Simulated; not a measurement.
## antiCdI2-structured Pa₂N

Method: PBEsol, scalar-relativistic; collinear spin; PAW, 420 eV, 12×12×6 k-mesh, Gaussian smearing of 0.05 eV; PAW files: the program's generated set soft_2.

```
Pa N
1.0
     3.30603    0.00000    0.00000
    -1.65302    2.86311    0.00000
     0.00000    0.00000    5.95627
Pa N
2 1
Direct
  0.33333 0.66667 0.24244
  0.66667 0.33333 0.75756
  0.00000 0.00000 0.00000
```

The structure was built from a prototype; whether the compound forms in it isn't claimed.

Magnetic state: non-magnetic, site spin moments none.

Cell and atoms are those of this level's equilibrium.

The cell has space group P-3m1 (read at 0.01 Å). In it the stress is 0.02, 0.02, 0.01, 0.00, 0.00, 0.00 GPa and the largest force component 0.000 eV/Å. Each change below starts from this cell, without further relaxation. Stress is in GPa, positive in compression, in the order xx, yy, zz, yz, xz, xy; energies are counted from the cell above and are free energies with the smearing's entropy, which match forces and stress in a metal.

Q: One atom was moved along a Cartesian axis, and these forces appeared. Which atom, and about how far?
```tsv
atom	Fx (eV/Å)	Fy	Fz
Pa1	0.000	0.580	0.094
Pa2	0.000	0.534	-0.093
N3	0.000	-1.114	0.000
```

A: Atom 3 (N) is moved by 0.12 Å along y; the energy changes by 67.1 meV per cell.

Q: What stress follows from an engineering strain of 1 % in zz, atoms carried along?

A: -1.05, -1.05, -2.26, 0.00, 0.00, 0.00 GPa; the energy changes by 4.0 meV per cell.
| atom | Fx (eV/Å) | Fy | Fz |
| --- | --- | --- | --- |
| Pa1 | 0.000 | 0.000 | -0.159 |
| Pa2 | 0.000 | 0.000 | 0.159 |
| N3 | 0.000 | 0.000 | 0.000 |
The change of the stress over the strain gives a clamped-atom stiffness of about 227 GPa for this component, a secant value that lies under the elastic constant in tension and over it in compression, by several per cent for each per cent of strain.
In a harmonic crystal the energy would rise by V(½Cε² − σ₀ε), with σ₀ the stress of the unstrained cell, = 4.0 meV, which matches.

No spin–orbit coupling, a notable omission for heavy elements. The run wasn't fully tested for a lower electronic state. The starting moments died out; a magnetic state reached from other starts isn't excluded.

Of two of the runs behind this (inputs of 3 atoms), the shorter took 9.9 s of wall time and the longer 18 s, on 4 threads of Arm Neoverse V2. Of these: PBEsol single point, 9.9 s. Launch command: `dft run input.yaml --threads 4 --pin off --max-ram 4096MiB --backend cpu --events-out ev --progress --plain --runs-dir out`. The hosts were shared, and the program was a development build.
